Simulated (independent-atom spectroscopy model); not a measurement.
X-ray reflectivity of Sc / ZnSe / Si₃N₄ / Nb / SiO₂

Calculated: specular X-ray reflectivity by Parratt recursion with Névot-Croce roughness and Henke factors; no beam divergence or background; θ is the grazing angle of incidence, not 2θ. Photon energy 8047.8 eV; layers from the top.

| layer | density (g/cm³) | thickness (nm) | roughness of its top (nm) |
| --- | --- | --- | --- |
| Sc | 2.55 | 19.2 | 0.61 |
| ZnSe | 5.08 | 3.06 | 0.39 |
| Si₃N₄ | 2.94 | 42.5 | 0.52 |
| Nb | 8.43 | 18.4 | 0.99 |
| SiO₂ | 2.2 | substrate | 0.32 |

```
θ (°)  log₁₀ R
 0.06    -0.02
 0.07    -0.02
 0.08    -0.02
 0.09    -0.03
  0.1    -0.03
 0.11    -0.04
 0.12    -0.04
 0.13    -0.05
 0.14    -0.05
 0.15    -0.06
 0.16    -0.06
 0.17    -0.07
 0.18    -0.08
 0.19    -0.09
  0.2    -0.11
 0.21    -0.13
 0.22    -0.16
 0.23    -0.21
 0.24    -0.31
 0.25    -0.59
 0.26    -1.05
 0.27    -0.77
 0.28    -0.71
 0.29    -0.35
  0.3    -0.49
 0.31    -0.68
 0.32    -0.34
 0.33    -0.28
 0.34    -0.36
 0.35    -0.62
 0.36    -0.49
 0.37    -0.35
 0.38    -0.37
 0.39    -0.50
  0.4    -0.69
 0.41    -0.74
 0.42    -0.80
 0.43    -1.03
 0.44    -1.39
 0.45    -1.67
 0.46    -1.89
 0.47    -1.68
 0.48    -1.38
 0.49    -1.36
  0.5    -1.72
 0.51    -2.11
 0.52    -1.46
 0.53    -1.17
 0.54    -1.15
 0.55    -1.37
 0.56    -1.90
 0.57    -2.59
 0.58    -2.13
 0.59    -1.99
  0.6    -2.20
 0.61    -2.75
 0.62    -4.02
 0.63    -3.66
 0.64    -2.80
 0.65    -2.29
```

The reflectivity stays below one half from 0.34° on. Away from its ends the grid shows 7 minima deeper than 0.02 in log₁₀ R, and log₁₀ R is -2.3 at 0.65°.
